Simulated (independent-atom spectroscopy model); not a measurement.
# Angle-resolved photoemission from 0.38 nm GaP on GaN

Calculated: angle-resolved photoelectron peak ratio of a uniform film on a substrate, with effective attenuation lengths from TPP-2M inelastic mean free paths (nominal band gaps) corrected for elastic scattering by the single-scattering albedo, Dirac-Hartree-Slater cross sections, magic-angle geometry in the dipole approximation. Angles are from the surface normal. Film GaP (3.93 g/cm³) on GaN (6.15 g/cm³), photon energy 1253.6 eV, peaks P 2s (film) and N 1s (substrate).

Attenuation lengths: 2.04 nm for the film peak in the film, 1.69 nm for the substrate peak in the film and 1.36 nm in the substrate.

The ratio is R = R∞·[1 − exp(−d/(L_f cos θ))]/exp(−d/(L_s cos θ)), with L_f and L_s the first two lengths and R∞ = 0.4745 the ratio of the bulk signals, which holds the third.

```tsv
emission angle (°)	film/substrate ratio
0	0.101
10	0.102
20	0.108
30	0.119
40	0.137
45	0.151
50	0.169
55	0.194
```
